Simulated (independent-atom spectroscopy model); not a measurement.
**Ion backscattering of Li₄Cr₃Ni₃W₂O₁₆**

Material: Li₄Cr₃Ni₃W₂O₁₆, density 5.53 g/cm³ (from a DFT-relaxed cell). Calculated for a thin film: kinematic factor at the mean atomic weight, Rutherford cross section in the laboratory frame with L'Ecuyer screening, area = atoms × cross section. Energy loss, isotope splitting and nuclear resonances are left out, resolution is ideal, and atoms about as light as the ion give no peak.

Conditions: 2 MeV ⁴He ions, scattering angle 120°.

```csv
energy (keV),assignment,relative intensity,kinematic factor,cross section (b/sr)
269,Li,0.21,0.1344,0.0128
927,O,8.8,0.4635,0.137
1587,Cr,15.9,0.7934,1.31
1629,Ni,21.6,0.8147,1.79
1874,W,100.0,0.9368,12.4
```
